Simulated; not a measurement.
Calculated with an electronic-structure code: S2I2O, settings compared

Input:

```yaml
crystal:
  lattice:
    - [0.0, 0.0, 6.208559]
    - [7.107509, 0.0, 0.0]
    - [3.553755, 6.211148, -3.104279]
  atoms:
    - { symbol: I, position: [0.84922, 0.29914, 0.69844] }
    - { symbol: I, position: [0.15078, 0.70086, 0.30156] }
    - { symbol: I, position: [0.65078, 0.99758, 0.30156] }
    - { symbol: I, position: [0.34922, 0.00242, 0.69844] }
    - { symbol: S, position: [0.59013, 0.58214, 0.18026] }
    - { symbol: S, position: [0.40987, 0.41786, 0.81974] }
    - { symbol: S, position: [0.90987, 0.7624, 0.81974] }
    - { symbol: S, position: [0.09013, 0.2376, 0.18026] }
    - { symbol: O, position: [0.25, 0.5, 0.0] }
    - { symbol: O, position: [0.75, 0.5, 0.0] }
  symmetry: { tolerance: 0.0003 }
kpoints:
  mp_grid: { grid: [3, 3, 3], shift: [0, 0, 0] }
magnetization:
  spin_polarized: false
scf:
  occupations: { method: fermi_dirac }
hamiltonian:
  pseudopotentials: { kind: paw }
  xc: pbesol
basis:
  ecutwfc: 420
output:
  forces: true
  stress: true
  eigenvalues: true
```

The command:

```bash
dft run input.yaml --threads 1 --pin off --max-ram 2560MiB --backend cpu --events-out ev --progress --plain --runs-dir out
```

Origin of the cell: a known structure type with other elements, at an estimated volume, so it need not be a known compound.

The smearing width isn't typed, so it takes its default of 0.1 eV.

Output of this run (shortened):

```
SCF iter   1: F=—  HF=-34377.489038 eV  Δρ=1.07e-2  dr2=6.01e-1
SCF iter   2: F=—  HF=-34377.432987 eV  Δρ=7.51e-3  dr2=1.74e-1
SCF iter   3: F=—  HF=-34377.415725 eV  Δρ=1.21e-3  dr2=1.06e-2
SCF iter   4: F=—  HF=-34377.414628 eV  Δρ=3.91e-4  dr2=5.13e-4
SCF iter   5: F=—  HF=-34377.414525 eV  Δρ=8.28e-5  dr2=2.38e-5
SCF iter   6: F=—  HF=-34377.414461 eV  Δρ=1.95e-5  dr2=1.23e-6
SCF iter   7: F=-34377.414462 eV  HF=-34377.414462 eV  Δρ=5.00e-6  dr2=5.43e-8
SCF 1 converged in 7 iterations: F = -34377.414462 eV  dr2 = 5.43e-8
SCF converged after 7 iterations
Free energy (F): -34377.414462 eV
Harris-Foulkes:  -34377.414462 eV  (|F-HF|=1.97e-8)
Internal energy: -34377.132910 eV  (E = F + TS)
E sigma→0 (E₀):  -34377.273686 eV
Entropy (-TS):   -0.281552 eV (-28.155 meV/atom)
Fermi energy:    4.892369 eV
--- Per-component energies (eV) ---
  E_band       = -1655.262243
  E_kinetic    = 1482.061456
  E_local      = -9080.220781  (includes V_loc(G=0)·N_el)
  E_nonlocal   = -147.636506
  E_hartree    = 4425.101590
  E_xc         = -1016.856437
  E_vxc        = -1020.929994  (∫ρ·V_xc dr)
  E_paw        = -21573.190301  (= ΣΔE_a)
  E_vpaw       = -1738.753626  (= ΣTr[D̂ρ^β])
  E_aug_tail   = 0.004332  (compensation charges beyond the density's cutoff)
  E_ewald      = -8468.363203
  E_core_change = 1.966941  (= ΣΔE_core)
  E_smearing   = -0.281552  (= −TS)
  Σ components = -34377.414462   (vs F -34377.414462, Δ=0.00e0)
--- Forces (eV/Å), atoms counted from 1 ---
  atom   1  I      0.187031    -0.067253    -0.000000
  atom   2  I     -0.187031     0.067253     0.000000
[… 3 lines left out …]
  atom   6  S      0.731722     0.784014     0.000000
  atom   7  S     -0.731722     0.784014     0.000000
  atom   8  S      0.731722    -0.784014    -0.000000
  atom   9  O      0.000000     0.000000     0.000000
  atom  10  O     -0.000000    -0.000000     0.000000
  max |Σ_I F_I| component: 2.22e-16 eV/Å
--- Stress (GPa, compression-positive) ---
       -5.700689      -0.000000      -0.000000
       -0.000000      -8.693068       0.000000
       -0.000000       0.000000     -10.774415
  P = ⅓ Tr σ = -8.3894 GPa (-83.894 kbar)
```

The same input was run again with these changes:

1. `basis.xc_grid` default → 1; `kpoints.mp_grid.grid` [3, 3, 3] → [4, 4, 4]
2. `scf.occupations.method` fermi_dirac → tetrahedron_uncorrected; `kpoints.mp_grid.shift` [0, 0, 0] → [0.5, 0.5, 0.5]; `scf.algorithm` default → direct_min
3. `kpoints.mp_grid.shift` [0, 0, 0] → [0.5, 0.5, 0.5]
4. `kpoints.mp_grid.grid` [3, 3, 3] → [2, 2, 2]; `scf.occupations.width` default → 0.001

| run | end | SCF iterations | P (GPa) | max force component (eV/Å) | moment (μB) | ΔE(σ→0) (meV/atom) |
| --- | --- | --- | --- | --- | --- | --- |
| base | converged | 7 | -8.39 | 0.784 | – | 0 |
| 1 | converged | 7 | -8.35 | 0.774 | – | 5.16 |
| 2 | input refused | 0 | – | – | – | – |
| 3 | converged | 7 | -8.44 | 0.772 | – | 0.78 |
| 4 | converged | 10 | -8.69 | 0.741 | – | -12.53 |

Energies are compared only where functional, datasets, charge and starting cell are the same.

Not properties of the system: run 4 (too coarse or loose: `kpoints.mp_grid.grid` = [2, 2, 2]).

Caveats of the base run: no spin, though holes on the anions or broken bonds may carry moments; no spin-orbit coupling, though heavy elements are present; the k mesh is coarse if the cell is a metal.

Run 3: the k mesh keeps only part of the crystal's symmetry.

The base run ran for 5.3 s of wall time on 1 CPU thread(s) of a shared host, from the program's own first density.
